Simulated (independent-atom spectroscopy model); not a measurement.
## Simulated characterisation of DySi₂Ir₂

Density 12.356 g/cm³ (from a cell in the Crystallography Open Database); formula mass 603 g/mol; mass fractions Dy 26.9 %, Si 9.3 %, Ir 63.7 %.

**Photon attenuation.** Mixture-rule values, computed from tabulated elemental coefficients (Elam et al. 2002): photoabsorption, coherent and incoherent scattering.

| hν (keV) | μ/ρ (cm²/g) | half-value layer (mm) | photo (%) | coherent (%) | incoherent (%) |
| --- | --- | --- | --- | --- | --- |
| 10 | 150.8 | 0.00372 | 97.3 | 2.7 | 0.0 |
| 15 | 125.9 | 0.00446 | 97.9 | 2.1 | 0.1 |
| 23.5 | 39.22 | 0.0143 | 95.9 | 3.9 | 0.2 |
| 30 | 20.74 | 0.0270 | 94.3 | 5.3 | 0.4 |
| 80 | 7.113 | 0.0789 | 95.1 | 3.4 | 1.5 |
| 178 | 0.9507 | 0.590 | 83.5 | 6.3 | 10.2 |
| 300 | 0.3037 | 1.85 | 64.7 | 7.5 | 27.7 |
| 356 | 0.2224 | 2.52 | 56.7 | 7.5 | 35.8 |
| 622 | 0.1025 | 5.47 | 31.7 | 5.6 | 62.8 |
| 661.7 | 0.09597 | 5.85 | 29.4 | 5.3 | 65.3 |

**Photoelectron survey.** Peak areas are calculated for a homogeneous solid (computed cross sections, dipole angular factors, TPP-2M paths, tabulated binding energies of the elements, no chemical shifts). The TPP-2M gap parameter is set to 0, which shortens the paths if the solid is an insulator. Listed are full shells bound by more than 14 eV, with kinetic energy above 150 eV and area above 1 % of the strongest (a doublet is listed only if both partners pass the cuts on binding and kinetic energy, and then whole if its stronger partner passes 1 %); Auger lines and the 2s levels of N, O and F are left out, and shallow levels are bands in real solids.

Conditions: photon energy 1486.7 eV, 54.7° between source and analyser.

```
binding energy (eV)  assignment  relative intensity
               26.3       Dy 5p                 4.4
               48.0    Ir 5p3/2                10.5
               49.9       Dy 5s                 1.5
               60.8    Ir 4f7/2                80.9
               63.0    Ir 5p1/2                 4.5
               63.8    Ir 4f5/2                63.6
               95.2       Ir 5s                 4.6
               99.2    Si 2p3/2                 5.5
               99.8    Si 2p1/2                 2.8
              149.7       Si 2s                 9.6
              153.6       Dy 4d                57.0
              293.2    Dy 4p3/2                19.1
              296.3    Ir 4d5/2               100.0
              311.9    Ir 4d3/2                68.1
              333.5    Dy 4p1/2                 8.5
              414.2       Dy 4s                 6.9
              495.8    Ir 4p3/2                45.4
              577.8    Ir 4p1/2                16.2
              691.1       Ir 4s                13.1
             1292.0    Dy 3d5/2                75.7
             1333.0    Dy 3d3/2                47.9
```

**X-ray optical constants.** Calculated from Henke scattering factors for independent atoms, n = 1 − δ + iβ; rough below about 100 eV and near edges. The attenuation length counts photoabsorption alone, and no critical angle is given where β exceeds 0.3 δ.

```csv
hν (eV),δ,β,attenuation length (μm),critical angle (°)
183.3,1.489e-02,1.645e-02,0.0327,–
221,1.169e-02,1.216e-02,0.0367,–
4200,1.135e-04,2.356e-05,0.997,0.863
4510.8,9.882e-05,1.836e-05,1.19,0.805
6403.8,4.885e-05,5.308e-06,2.90,0.566
6930.3,4.144e-05,4.003e-06,3.56,0.522
9251.7,2.302e-05,2.366e-06,4.51,0.389
22162.9,4.277e-06,2.402e-07,18.5,0.168
24900,3.388e-06,1.566e-07,25.3,0.149
```

The total electron density is 3.06 per Å³.
